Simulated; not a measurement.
CeO2:
```
CELL_PARAMETERS angstrom
      0.00000     2.67933     2.67933
      2.67933     0.00000     2.67933
      2.67933     2.67933     0.00000
ATOMIC_POSITIONS crystal
  Ce 0.00000 0.00000 0.00000
  O  0.25000 0.25000 0.25000
  O  0.75000 0.75000 0.75000
```

Tensor components refer to the Cartesian frame of this cell.

Question: Give the high-frequency dielectric tensor and the Born effective charge tensors of the independent atoms from DFPT, the unnamed program at the LDA level (PAW).

Answer: 
ε∞:
```
7.72  0.00  0.00
0.00  7.72  0.00
0.00  0.00  7.72
```
Z* of atom 1 (Ce), rows: field, columns: displacement, in e:
```
5.77  0.00  0.00
0.00  5.77  0.00
0.00  0.00  5.77
```
Z* of atom 2 (O), rows: field, columns: displacement, in e:
```
-2.88   0.00   0.00
 0.00  -2.88   0.00
 0.00   0.00  -2.88
```

Space group Fm-3m (fluorite). The LDA relaxation kept the symmetry of its start; phonons on a q-mesh show no instability. The run is not spin-polarised. The 4f shell is in the valence. No Hubbard U is applied. Scalar-relativistic: spin–orbit coupling is off unless named, which matters more the heavier the elements.

Potentials: the later of the program's two PAW sets.
